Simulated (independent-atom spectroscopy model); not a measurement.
Electron backscattering and penetration of Tb₂AlNi₂

Material: Tb₂AlNi₂, density 8.253 g/cm³ (from a DFT-relaxed cell). Monte Carlo simulation with 6000 electron tracks, free-atom Dirac elastic cross sections and the Joy-Luo stopping power; no straggling, secondaries or channelling.

Beam tilt 30° from the normal.

| beam (keV) | backscatter coefficient | mean exit energy / beam energy | depth holding 99 % of tracks (nm) | median deposition depth (nm) | radius holding 90 % of exits (nm) |
| --- | --- | --- | --- | --- | --- |
| 2 | 0.42 | 0.71 | 37 | 9.9 | 18 |
| 10 | 0.43 | 0.76 | 370 | 110 | 190 |
| 20 | 0.44 | 0.76 | 1100 | 320 | 620 |

Run: 1.1 s of CPU time on 1 thread of Intel(R) Xeon(R) Processor @ 2.60GHz (shared host), peak memory 0.87 GiB.
